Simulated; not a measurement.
Crystals of one structure type (Cu3Au type) and one family of elements, relaxed and computed with PBEsol (plane waves, PAW).

```
crystal  V (Å³/atom)  B₀ by P(V) fit (GPa)
-------  -----------  --------------------
HfRh3          14.77                   246
ZrRh3          14.88                     ?
HfIr3          15.10                   306
ZrIr3          15.21                   298
```

### Question
Fit a straight line to ln B₀ against ln V and predict the withheld value.

### Answer
Least squares on the 3 shown rows: ln B₀ = 7.31 × ln V + (-14.166), with a scatter of 3 %. For ZrRh3 this gives 263. The run itself gave 237, outside the scatter: the line's rise comes from going from Rh to Ir compounds, not from the larger volume. With the same partner metal, the Zr compound is slightly larger and softer than the Hf one (298 against 306 GPa with Ir, 237 against 246 GPa with Rh), so HfRh3 is the better guide to ZrRh3.

Standing as an ambient phase not checked: HfRh3, Cu3Au type; ZrRh3, Cu3Au type; HfIr3, Cu3Au type; ZrIr3, Cu3Au type. All cells were relaxed under the symmetry of their starts (and spin orders); stability against distortions was not tested throughout. Rows with no word on spin ran without spin polarisation. Spin–orbit coupling is left out wherever it is not named.

Potentials: the later of the program's two PAW sets.
